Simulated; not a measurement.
## PaGa (CuAu-type structure)

Level of theory: DFT, PBE, scalar-relativistic, collinear spin; plane waves to 420 eV with PAW datasets, Γ-centred 10×10×8 mesh, 0.05 eV Gaussian smearing. The datasets are the program's generated set soft_2.

```
Pa Ga
1.0
     3.16609    0.00000    0.00000
     0.00000    3.16609    0.00000
     0.00000    0.00000    4.29050
Pa Ga
1 1
Direct
  0.00000 0.00000 0.00000
  0.50000 0.50000 0.50000
```

The cell came from substitution into a structure type; no database entry of this phase was matched, which doesn't show that none exists.

Magnetic state: non-magnetic, site spin moments none.

Cell and atoms are those of this level's equilibrium.

The cell has space group P4/mmm (read at 0.01 Å). In it the stress is 0.12, 0.12, 0.08, 0.00, 0.00, 0.00 GPa and the largest force component 0.000 eV/Å. Each change below starts from this cell, without further relaxation. Stress is in GPa, positive in compression, in the order xx, yy, zz, yz, xz, xy; energies are counted from the cell above and are free energies with the smearing's entropy, which match forces and stress in a metal.

Task: One atom was moved along a Cartesian axis, and these forces appeared. Which atom, and about how far?
| atom | Fx (eV/Å) | Fy | Fz |
| --- | --- | --- | --- |
| Pa1 | 0.000 | -0.250 | 0.000 |
| Ga2 | 0.000 | 0.250 | 0.000 |

Result: Atom 1 (Pa) is moved by 0.08 Å along y; the energy changes by 10.0 meV per cell. Moving the other atom the opposite way is the same thing.

Task: One atom was moved along a Cartesian axis, and these forces appeared. Which atom, and about how far?
```tsv
atom	Fx (eV/Å)	Fy	Fz
Pa1	0.000	0.376	0.000
Ga2	0.000	-0.376	0.000
```

Result: Atom 2 (Ga) is moved by 0.12 Å along y; the energy changes by 22.5 meV per cell. Moving the other atom the opposite way is the same thing.

Task: What stress follows from an engineering strain of 2 % in xy, atoms carried along?

Result: 0.17, 0.17, 0.06, 0.00, 0.00, -0.83 GPa; the energy changes by 2.2 meV per cell.
The change of the stress over the strain gives a clamped-atom stiffness of about 41 GPa for this component.
In a harmonic crystal the energy would rise by V(½Cε² − σ₀ε), with σ₀ the stress of the unstrained cell, = 2.2 meV, which matches.

Task: What stress follows from an engineering strain of 1 % in xz, atoms carried along?

Result: 0.14, 0.13, 0.10, 0.00, -0.91, 0.00 GPa; the energy changes by 1.2 meV per cell.
The change of the stress over the strain gives a clamped-atom stiffness of about 91 GPa for this component.
In a harmonic crystal the energy would rise by V(½Cε² − σ₀ε), with σ₀ the stress of the unstrained cell, = 1.2 meV, which matches.

Task: All atoms and the cell are disturbed at random:
```xyz
2
Lattice="3.1141 0.0059 0.0264 0.0059 3.2322 -0.0198 0.0358 -0.0269 4.3129" Properties=species:S:1:pos:R:3 pbc="T T T"
Pa   -0.0719   -0.0075   -0.1306
Ga    1.6498    1.6132    2.2903
```
Give the energy change, the stress and the forces.

Result: 274.8 meV per cell; stress 3.98, 0.48, 2.40, 1.33, 0.58, -0.04 GPa.
```
atom  Fx (eV/Å)      Fy      Fz
 Pa1      0.456   0.117   1.799
 Ga2     -0.456  -0.117  -1.799
```

Task: All atoms and the cell are disturbed at random:
```
CELL_PARAMETERS angstrom
3.17579 0.04624 0.02045
0.04624 3.24547 0.01351
0.02772 0.01831 4.22473
ATOMIC_POSITIONS crystal
Pa 0.99077 0.00020 0.97262
Ga 0.50923 0.49980 0.52738
```
Give the energy change, the stress and the forces.

Result: 207.1 meV per cell; stress 1.79, 0.02, 2.57, -0.72, -0.28, -0.90 GPa.
| atom | Fx (eV/Å) | Fy | Fz |
| --- | --- | --- | --- |
| Pa1 | 0.166 | -0.059 | 1.627 |
| Ga2 | -0.166 | 0.059 | -1.627 |

No spin–orbit coupling, a notable omission for heavy elements. The run wasn't fully tested for a lower electronic state.

Run times: 7 timed runs behind this (inputs of 2 atoms) took 10 to 47 s of wall time each (median 12 s), on 2 threads (processor not recorded). The program was a development build.
